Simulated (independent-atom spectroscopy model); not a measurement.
LiVSnO₄: X-ray fluorescence

Material: LiVSnO₄, density 4.724 g/cm³ (from a DFT-relaxed cell). Calculated with the Sherman equation for a thick sample under monochromatic light: primary fluorescence only, ideal detector. Only a fixed set of main lines is modelled (Kα, Kβ; from Sc Lℓ, Lη, Lα, Lβ1-4,6,15, Lγ1-3; from Gd Mα and Mβ, which are rough), and Siegbahn partners within 80 eV are merged at their weighted mean. Lines under 1 keV or 0.3 % are left out.

Conditions: 59.54 keV photons, incidence 30°, take-off 60° from the surface.

```
energy (keV)  assignment  relative intensity  depth (μm)
       3.443    Sn Lα1,2                0.38         5.8
      25.044      Sn Kα2                52.7         130
      25.271      Sn Kα1               100.0         130
      28.471    Sn Kβ1,3                33.2         160
      29.111      Sn Kβ2                 6.4         160
```

The depth is the 1/e sampling depth of each line in this geometry.

No peak is listed for Li, V, O: its lines are not excited, lie outside the range or fall under the cut.
